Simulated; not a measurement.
Here is the system:

SiCO₄:
Space group I-4 (No. 82); a = b = 4.3558 Å, c = 6.5510 Å, α = β = γ = 90.00°

| atom | site | symmetry | x | y | z |
|---|---|---|---|---|---|
| Si | 2a | -4.. | 0.0000 | 0.0000 | 0.0000 |
| C | 2c | -4.. | 0.0000 | 0.5000 | 0.2500 |
| O | 8g | 1 | 0.1452 | 0.2812 | 0.1317 |
(The calculation used a cell of 6 atoms; values per cell refer to that cell.)

This is the r²SCAN-relaxed structure.

Task: All from r²SCAN (plane waves, PAW), unless another level is named. Predict the Bader charges.

Result: Si +3.34, C +2.30, O -1.41 e.

The start of the workflow was typed in or built on a structure type; neither database checked (COD, Materials Project) lists it. Its standing as an ambient phase is unchecked. The r²SCAN relaxation kept the symmetry of its start; whether a distortion lowers the energy is not shown.

Potentials: the earlier of the program's two PAW sets. The files were generated under PBE; for other functionals the program regenerates the frozen cores, and for LDA and PBEsol the local potential too.
